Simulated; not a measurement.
An unnamed-code run. Input:

Unnamed-code input:
```yaml
crystal:
  lattice:
    - [3.5158228477, 0.0, 0.0]
    - [-1.7579114238, 3.0447919013, 0.0]
    - [0.0, 0.0, 5.5395037603]
  atoms:
    - { symbol: Tl, position: [0.3333333333, 0.6666666667, 0.75] }
    - { symbol: Tl, position: [0.6666666667, 0.3333333333, 0.25] }
kpoints:
  mp_grid: { grid: [13, 13, 8] }
hamiltonian:
  xc: r2scan
  dispersion: d4
  pseudopotentials: { kind: paw }
scf:
  occupations: { method: gaussian, width: 0.1 }
relax:
  f_tol: 0.002
  max_steps: 60
  cell: { stress_tol: 0.008 }
output: { eigenvalues: true }
```

Output (shortened):

```
Relaxation: its limit of steps is 60 (relax.max_steps)
Pseudopotentials: kind: paw
Pseudopotential: Tl, paw, valence charge 13
Functional definition: r2SCAN
Crystal: 2 atoms, lattice volume = 59.300 Å³
Basis set: ecut = 500 eV, 1497 PW (Γ), exchange–correlation on 108×108×180 points (64 copies of the dense FFT grid, shifted against one another)
Bands: 17, of which v1, the nominal top of the filled ones, is band 13 counted from 1 (12 counted from 0)
Symmetry: 24 space group operations
Space group: P63/mmc (ITA 194), of the structure as read, at distance tolerance 3.9e-5 Å
k-points: 105 of 1352
PAW frozen core: Tl, regenerated for the run's functional
Initial wavefunctions: pseudopotential atomic-orbital guess
Eigensolver: davidson
Functional: x = r2scan, c = r2scan; τ floored in thin density (d = 2e-4 eV/Å³)
all-band conjugate gradients solve this SCF's bands
SCF 1 converged in 7 iterations: F = -22917.390628 eV  dr2 = 1.93e-8
relax step   1: F+E_penalty+E_count = -22917.39062811 eV  Δ(F+E_penalty+E_count) = +0.000e0 eV  max|allowed force component| = 5.551e-17 eV/Å  Δτ_max = 0.0000 Å  P = -0.081 GPa  Ω = 59.300 Å³  (7 SCF iters, dr2 threshold 1.00e-7 eV, accepted)
density extrapolation: transplant  |δρ|_rms = 9.488e-3 e/Å³  SAD shift = 1.796e-3 e/Å³
Crystal: 2 atoms, lattice volume = 59.183 Å³
Basis set: ecut = 500 eV, 1485 PW (Γ), exchange–correlation on 108×108×180 points (64 copies of the dense FFT grid, shifted against one another)
Initial density: handed on by an earlier stage of this run
Initial wavefunctions: those handed on with the density
SCF 2 converged in 4 iterations: F = -22917.390771 eV  dr2 = 4.40e-9
relax step   2: F+E_penalty+E_count = -22917.39077136 eV  Δ(F+E_penalty+E_count) = -1.432e-4 eV  max|allowed force component| = 3.701e-17 eV/Å  Δτ_max = 0.0000 Å  P = -0.018 GPa  Ω = 59.183 Å³  energy of the carried Pulay correction = +3.594e-6 eV  (4 SCF …
density extrapolation: transplant  |δρ|_rms = 9.511e-3 e/Å³  SAD shift = 8.016e-3 e/Å³
Crystal: 2 atoms, lattice volume = 59.018 Å³
SCF 3 converged in 7 iterations: F = -22917.390848 eV  dr2 = 2.05e-8
relax step   3: F+E_penalty+E_count = -22917.39084756 eV  Δ(F+E_penalty+E_count) = -7.620e-5 eV  max|allowed force component| = 3.701e-17 eV/Å  Δτ_max = 0.0000 Å  P = +0.048 GPa  Ω = 59.018 Å³  energy of the carried Pulay correction = +9.150e-6 eV  (7 SCF …
density extrapolation: transplant  |δρ|_rms = 9.533e-3 e/Å³  SAD shift = 4.011e-3 e/Å³
Crystal: 2 atoms, lattice volume = 59.123 Å³
Basis set: ecut = 500 eV, 1473 PW (Γ), exchange–correlation on 108×108×180 points (64 copies of the dense FFT grid, shifted against one another)
SCF 4 converged in 6 iterations: F = -22917.390977 eV  dr2 = 2.39e-8
relax step   4: F+E_penalty+E_count = -22917.39097706 eV  Δ(F+E_penalty+E_count) = -1.295e-4 eV  max|allowed force component| = 3.874e-17 eV/Å  Δτ_max = 0.0000 Å  P = +0.000 GPa  Ω = 59.123 Å³  energy of the carried Pulay correction = +5.698e-6 eV  (6 SCF …
density extrapolation: transplant  |δρ|_rms = 9.514e-3 e/Å³  SAD shift = 5.896e-4 e/Å³
Crystal: 2 atoms, lattice volume = 59.119 Å³
SCF 5 converged in 4 iterations: F = -22917.390981 eV  dr2 = 9.91e-10
relax step   5: F+E_penalty+E_count = -22917.39098150 eV  Δ(F+E_penalty+E_count) = -4.433e-6 eV  max|allowed force component| = 4.857e-17 eV/Å  Δτ_max = 0.0000 Å  P = +0.001 GPa  Ω = 59.119 Å³  energy of the carried Pulay correction = +5.877e-6 eV  (4 SCF …
Crystal: 2 atoms, lattice volume = 59.119 Å³
Initial wavefunctions: pseudopotential atomic-orbital guess (no wavefunctions were taken with the density)
SCF 6 converged in 5 iterations: F = -22917.390977 eV  dr2 = 5.08e-13
relax step   6: F+E_penalty+E_count = -22917.39097662 eV  Δ(F+E_penalty+E_count) = +4.877e-6 eV  max|allowed force component| = 5.089e-17 eV/Å  Δτ_max = 0.0000 Å  P = +0.000 GPa  Ω = 59.119 Å³  stress off target by 1.71e-3 GPa  SCF on the basis re-selected at …
SCF converged after 5 iterations
Stability not checked: this state was not tested for a lower state beside it, because too few of the mixer's solves of this state at the end of the SCF gave a …
Free energy (F): -22917.390977 eV
Harris-Foulkes:  -22917.390977 eV  (|F-HF|=3.64e-12)
Internal energy: -22917.386824 eV  (E = F + TS)
E sigma→0 (E₀):  -22917.388900 eV
Entropy (-TS):   -0.004152 eV (-2.076 meV/atom)
Fermi energy:    9.984834 eV
--- Per-component energies (eV) ---
  E_band       = -9.088486
  E_kinetic    = 668.726725
  E_local      = -1793.866876  (includes V_loc(G=0)·N_el)
  E_nonlocal   = 634.604268
  E_hartree    = 664.788323
  E_xc         = -437.217916
  E_vxc        = -313.400245  (∫ρ·V_xc dr)
  E_paw        = -20383.344860  (= ΣΔE_a)
  E_vpaw       = -558.849645  (= ΣTr[D̂ρ^β])
  E_aug_tail   = 0.000035  (compensation charges beyond the density's cutoff)
  E_vtau       = 24.120632  (kinetic-family band-sum trace: ∫τ·v_τ [+ j·A + Jᵃ·Aᵃ] dr)
  E_ewald      = -2272.932030
  E_disp       = -0.224016  (pairwise vdW)
  E_core_change = 2.079522  (= ΣΔE_core)
  E_smearing   = -0.004152  (= −TS)
  E_closure    = 0.000000  (closes the sum)
  Σ components = -22917.390977   (vs F -22917.390977, Δ=0.00e0)
--- Forces (eV/Å), atoms counted from 1 ---
  atom   1  Tl     0.00000000     0.00000000     0.00000000
  atom   2  Tl     0.00000000     0.00000000     0.00000000
  max |Σ_I F_I| component: 2.31e-18 eV/Å
--- Stress (GPa, compression-positive) ---
       -0.000250       0.000000       0.000000
        0.000000      -0.000250       0.000000
        0.000000       0.000000       0.001709
  P = ⅓ Tr σ = 0.0004 GPa (0.004 kbar)
  The stress holds the Pulay correction. Without it, at fixed plane waves, as pw.x and ABINIT print it: P = -0.0044 GPa
  The stress includes an estimate of the error left by incomplete SCF convergence (largest component  0.0000 GPa …
--- Band table (eV; the first three rows and the last of 105) ---
  k-point 0: bands = ["-2.4298", "-2.2286", "-2.2176", "-2.2176", "-2.1673", "-2.1673", "-2.1111", "-2.1111", "-1.7838", "-1.7838", "-0.3123", "4.5688", "7.1624", "17.8441", "17.8441", "19.9409", "19.9409"]
  k-point 1: bands = ["-2.4196", "-2.2340", "-2.2340", "-2.2310", "-2.1761", "-2.1761", "-2.0803", "-2.0803", "-1.7893", "-1.7893", "-0.2255", "3.9600", "7.9448", "17.9139", "17.9139", "19.8291", "19.8579"]
  k-point 2: bands = ["-2.3911", "-2.2547", "-2.2547", "-2.2420", "-2.1988", "-2.1988", "-2.0185", "-2.0185", "-1.8073", "-1.8073", "0.0397", "2.9278", "9.4963", "17.7194", "18.1175", "18.1175", "19.6166"]
  k-point 104: bands = ["-2.3768", "-2.3768", "-2.1594", "-2.1594", "-2.0734", "-2.0734", "-1.9929", "-1.9929", "-1.7685", "-1.7685", "5.4293", "5.4293", "8.9749", "8.9749", "10.4753", "10.4753", "17.5430"]
  band table: 17 of 17 bands, residual norms ≤ 1.0e-3 eV
--- Relaxed structure (5 steps of the walk, 5 accepted, 1 SCFs on fresh bases) ---
  F+E_penalty+E_count = -22917.39097662 eV   max|allowed force component| = 5.089e-17 eV/Å   (the final SCF, on the basis selected at the relaxed cell)
to start a new deck from the relaxed geometry:
  cell:  # Å, volume = 59.1186 Å³
    - [3.500041738846209, -2.8737904665530028e-11, 0.0]
    - [-1.7500208693982167, 3.0311250601610458, 0.0]
    - [0.0, 1.498060380285139e-19, 5.572464352473203]
  atoms:
    - { symbol: Tl, position: [0.33333333333333337, 0.6666666666666666, 0.7499999999999999] }
    - { symbol: Tl, position: [0.6666666666666666, 0.3333333333333333, 0.25] }
```

Cost: about 90 core-seconds (a rough figure) on shared cores.

Space group P6_3/mmc (hcp (Mg type)). Symmetry was held in the r²SCAN+D4 relaxation. The pairwise dispersion correction was not fitted to metals. Scalar-relativistic: spin–orbit coupling is off unless named, which matters more the heavier the elements.

Potentials: the later of the program's two PAW sets.

The unnamed code is a plane-wave DFT program.
